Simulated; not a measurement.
SrCaLaBiO6: Electric field gradients

The cell is a Materials Project structure (computed, not necessarily an observed phase), taken as it stands.

Space group P-4n2 (No. 118); a = 5.9771, c = 8.6366 Å.

```
site  Wyckoff  site symmetry       x       y       z
  Sr       2d           2.22  0.5000  0.0000  0.2500
  Ca       2b           -4..  0.0000  0.0000  0.5000
  La       2c           2.22  0.0000  0.5000  0.2500
  Bi       2a           -4..  0.0000  0.0000  0.0000
  O9       4e            2..  0.0000  0.0000  0.2436
 O13       8i              1  0.3200  0.1570  0.9866
```

One atom of each set is listed.

Method: Kohn–Sham DFT, PBE, plane waves and PAW, scalar-relativistic, 420 eV cutoff, Γ-centred 4×4×3 k-points, Fermi–Dirac smearing 0.02 eV.

V_zz is the principal component of the electric field gradient with the largest magnitude, η = (V_xx − V_yy)/V_zz and C_Q = eQV_zz/h. ν_Q = 3|C_Q|/[2I(2I − 1)].

⁸⁷Sr: I = 9/2, Q = 305.0 mb; ⁴³Ca: I = 7/2, Q = -40.80 mb; ¹³⁹La: I = 7/2, Q = 206.0 mb; 209Bi: I = 9/2, Q = -516.0 mb; 17O: I = 5/2, Q = -25.58 mb. Q values from Pyykkö, Mol. Phys. 116, 1328 (2018).

Task: What field gradients does the calculation give at each kind of site?

Result: 

```csv
site,atoms,first shell,C_Q (MHz),η,ν_Q (MHz)
Sr,2,8 O at 2.69–2.99 Å,-63.2,1.00,2.63
Ca,2,6 O at 2.21–2.32 Å,1.29,0.00,0.092
La,2,8 O at 2.49–2.99 Å,161,0.70,11.5
Bi,2,6 O at 2.10–2.13 Å,67.1,0.00,2.80
O9,4,"1 Bi at 2.10 Å, 1 Ca at 2.21 Å, angle 180°; also 2 Sr at 2.99 Å, 2 La at 2.99 Å",-3.86,0.43,0.578
O13,8,"1 Bi at 2.13 Å, 1 Ca at 2.32 Å, 1 La at 2.49 Å, 1 Sr at 2.69 Å",-5.18,0.30,0.777
```

An axis of threefold or higher order runs through Ca and Bi, so V_zz lies along it and η is zero. At O9 V_zz points along the line of its two bonds (within 1°). At O13 V_zz points along its shortest bond, to Bi (within 3°).

Spin–orbit coupling is left out, which by the program's warning shifts gradients at and beside heavy atoms such as Bi by some per cent, and by up to a factor of two. Where η is near 1 the sign of V_zz means little.

Run time: the run behind this (20 atoms in its input) took 58 s (wall time) on 2 threads of Arm Neoverse N1, with a peak memory of 0.84 GiB. Command: `dft run input.yaml --threads 2 --pin off --max-ram 5120MiB --backend cpu --events-out ev --progress --plain --runs-dir out`. The host was shared with other jobs. The program was a development build.
